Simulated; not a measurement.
# How much do the gradients of CsPbBr₃ depend on the method?

Cell: a COD entry whose atoms were relaxed with PBE, the cell held.

Space group Pnma (No. 62); a = 8.2550, b = 11.7590, c = 8.2070 Å.

```
site  Wyckoff  site symmetry       x       y       z
  Cs       4c            .m.  0.9377  0.2500  0.9852
  Pb       4b             -1  0.0000  0.0000  0.5000
 Br9       4c            .m.  0.5050  0.2500  0.0775
Br13       8d              1  0.1989  0.0384  0.8018
```

One atom of each set is listed.

First run. All values are calculated (DFT, PBE, plane waves and PAW, scalar-relativistic, 420 eV cutoff, Γ-centred 4×3×4 k-points, Fermi–Dirac smearing 0.02 eV), not measured.

```tsv
site	V_zz (10²¹ V/m²)	η
Cs	-2.08	0.99
Pb	0.94	0.52
Br9	20.7	0.14
Br13	20.0	0.02
```

Second run. The same atoms and settings, except that the functional is r2SCAN and the cutoff is 500 eV.

Problem. Given the first result, estimate the second.

Solution. 

| site | V_zz | η | change of V_zz |
| --- | --- | --- | --- |
| Cs | -2.30 | 0.96 | -0.22 |
| Pb | 0.85 | 0.59 | -0.09 |
| Br9 | 19.29 | 0.13 | -1.42 |
| Br13 | 18.63 | 0.00 | -1.40 |

The largest change of V_zz is on Br9, from 20.7 to 19.29. In per cent, |V_zz| changes by +11 on Cs, -10 on Pb, -7 on Br (all sites that start above 0.5).

Spin–orbit coupling is left out, which by the program's warning shifts gradients at and beside heavy atoms such as Pb by some per cent, and by up to a factor of two.

Run times: of two timed runs behind this (inputs of 20 atoms), the shorter took 2.1 min of wall time and the longer 3.2 min, on 2 threads of Arm Neoverse V2. Launch command: `dft run input.yaml --threads 2 --pin off --max-ram 5120MiB --backend cpu --events-out ev --progress --plain --runs-dir out`. The hosts were shared with other jobs. The program was a development build.
